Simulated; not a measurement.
**Does relaxation matter for the field gradients of Ca3BiN with phosphorus replacing N?**

Start: a supercell of Ca3BiN (antiperovskite type, Pm-3m) built from a COD entry, with all atoms left at the host's positions.

Space group Im-3m (No. 229); a = 9.7768 Å.

| site | Wyckoff | site symmetry | x | y | z |
| --- | --- | --- | --- | --- | --- |
| Ca1 | 12e | 4m.m | 0.2500 | 0.5000 | 0.5000 |
| Ca2 | 12d | -4m.2 | 0.7500 | 0.0000 | 0.5000 |
| Bi | 8c | .-3m | 0.2500 | 0.2500 | 0.2500 |
| P | 2a | m-3m | 0.5000 | 0.5000 | 0.5000 |
| N | 6b | 4/mm.m | 0.5000 | 0.5000 | 0.0000 |

One atom of each set is listed; the run and its k-mesh use a cell of 20 atoms with edges of 8.47, 8.47, 8.47 Å.

All values are calculated (DFT, PBE, plane waves and PAW, scalar-relativistic, 420 eV cutoff, Γ-centred 3×3×3 k-points, Fermi–Dirac smearing 0.01 eV), not measured.

The largest force at the start is 3.1 eV/Å. Relaxing the ions at fixed cell moves them by 0.159 Å at most (atom 1, Ca) and 0.087 Å rms.

```
site  moved (Å)                        first shell before                         first shell after  V_zz before (10²¹ V/m²)  η before
 Ca1      0.159  1 P at 2.44 Å, 1 N at 2.44 Å, angle 180°  1 N at 2.29 Å, 1 P at 2.60 Å, angle 180°                   -10.03      0.00
 Ca2      0.000                 2 N at 2.44 Å, angle 180°                 2 N at 2.44 Å, angle 180°                    -8.79      0.00
  Bi      0.000                           12 Ca at 3.46 Å                           12 Ca at 3.46 Å                     3.41      0.00
   P      0.000                            6 Ca at 2.44 Å                            6 Ca at 2.60 Å                     0.00         –
   N      0.000                            6 Ca at 2.44 Å                       6 Ca at 2.29–2.44 Å                   -0.025      0.00
```

**Question.** What are V_zz and η after the relaxation?

**Answer.** 

```tsv
site	V_zz after	η after	change of V_zz
Ca1	-10.88	0.00	-0.85
Ca2	-8.37	0.00	+0.42
Bi	-6.83	0.00	-10.24
P	0.00	–	0.00
N	-1.61	0.00	-1.59
```

The largest change of V_zz is on Bi, from 3.41 to -6.83. Small gradients that grow severalfold: N (-0.025 to -1.61). In per cent, |V_zz| changes by -5 to +9 on Ca (all sites that start above 0.5, bar those whose gradient vanishes or changes sign or whose main axis turns by over 40°). V_zz changes sign on Bi (same axis).

The defect repeats with the cell of 20 atoms, so it feels its images: sites between two images don't show the values beside a lone defect, and zeros or small values of η there can come from the images' arrangement. Ca carries a gradient in the pure host already, so the values there aren't the defect's effect alone. Spin–orbit coupling is left out, which by the program's warning shifts gradients at and beside heavy atoms such as Bi by some per cent, and by up to a factor of two.
Before: With a gap of 0.3 eV on this mesh, small gradients can still move by 0.1 × 10²¹ V/m² or more as the k-mesh gets denser. The cell keeps the host's lattice, where the PBE pressure is 6 GPa. The neighbours have not yet relaxed around the defect (largest force 3.1 eV/Å), so the values at and beside it are those of a strained start, not of the defect in a real crystal.
After: The relaxation keeps the site symmetry m-3m of the start, so the impurity can't leave its site; a start off the site could end lower. The cell keeps the host's lattice, where the PBE pressure is 5 GPa.

Cost: of two timed runs behind this (inputs of 20 atoms), the shorter took 28 s of wall time and the longer 57 s, on one thread of Arm Neoverse V1. Launch command: `dft run input.yaml --threads 1 --pin off --max-ram 2560MiB --backend cpu --events-out ev --progress --plain --runs-dir out`. The machines were shared with other jobs. The program was a development build.
